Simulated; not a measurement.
The cell whose phonons are given is a generated cell of AlRu: the first start was made by placing the elements on the sites of a structure type, and the end was not matched to a known phase here, so it may be hypothetical.

Phonons of a relaxed structure of AlRu by density-functional perturbation theory (low response-accuracy setting, no LO–TO term) at Γ and zone-boundary points with q components 0 or ½ of the primitive reciprocal vectors. Calculation: PBE (plane waves to 420 eV, PAW, scalar-relativistic). Γ-centred k-mesh 20×20×20, Fermi–Dirac smearing 0.05 eV. The values are rounded to 5 cm⁻¹; in metals and narrow-gap cells they move by 10 % and more with mesh and smearing.

```xyz
2
Lattice="1.4373 0.8298 3.9643 -1.4373 0.8298 3.9643 0.0000 -1.6596 3.9643" Properties=species:S:1:pos:R:3 pbc="T T T"
Al     0.0000     0.0000     0.0000
Ru     0.0000     0.0000     5.9464
```

Space group R-3m (No. 166), AFLOW prototype AB_hR2_166_a_b (L1_1, as in CuPt).

Are there soft modes? Where, and how strong?

It is dynamically unstable: imaginary modes at F (½, ½, 0) (110i cm⁻¹).

Give the phonon wavenumbers.


| q | wavenumbers (cm⁻¹; i marks imaginary) |
|---|---|
| Γ | 0 (×3), 195 (×2), 360 |
| L (½, 0, 0) | 85, 140 (×2), 240, 335, 340 |
| F (½, ½, 0) | 110i, 5, 110, 230, 300, 335 |
| T (½, ½, ½) | 80 (×2), 190 (×2), 200, 355 |

The atoms are displaced along the most unstable mode at F (½, ½, 0) (largest move 0.15 Å) and cell and atoms are relaxed. What results?

The pattern moves Al by 0.86, Ru by 1.00 (largest amplitude of each element, relative to the largest of all) and lowers the symmetry to P2₁/m (No. 11) in a cell of 4 atoms. On relaxation it ends in P2₁/m (No. 11), which is lower in energy than the parent (−3208.459 against −3208.450 eV per atom); volume +0.8 %.

This relaxed cell, which may be hypothetical too (AlRu is known in the cubic CsCl type), has the monoclinic space group P2₁/m (No. 11), Pearson symbol mP4. Cell: a = 4.2793 Å, b = 2.8711 Å, c = 5.0016 Å, α = γ = 90.00°, β = 111.49°. Al on 2e is coordinated by 6 Ru at 2.574–2.685 Å. Ru on 2e has 6 Al at 2.574–2.685 Å and 2 Ru at 2.684 Å and 2 Ru at 2.871 Å and 2 Ru at 3.089 Å. (Neighbours: up to the widest gap in distance over summed covalent radii, below 1.35, at either atom.)

The calculations were run without spin polarisation.
